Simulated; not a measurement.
Given:

RbF:
Space group Fm-3m (No. 225); a = b = c = 5.743 Å, α = β = γ = 90.00°

```json
[
 {"atom": "Rb", "site": "4a", "symmetry": "m-3m", "x": "0.0000", "y": "0.0000", "z": "0.0000"},
 {"atom": "F", "site": "4b", "symmetry": "m-3m", "x": "0.5000", "y": "0.5000", "z": "0.5000"}
]
```
(The calculation used a cell of 2 atoms; values per cell refer to that cell.)

This is the PBE-relaxed structure.

### Question
All from DFT-PBE with PAW potentials, unless another level is named. Predict the Debye temperature from the elastic constants.

### Answer
219 K.

### Question
Next, the vibrational entropy at 300 K?

### Answer
42.2 J/(K·mol of atoms).

### Question
What about the zero-point energy?

### Answer
22.0 meV/atom.

The cell was relaxed with PBE under the symmetry of its start; phonons on a q-mesh show no instability.

Potentials: the later of the program's two PAW sets.
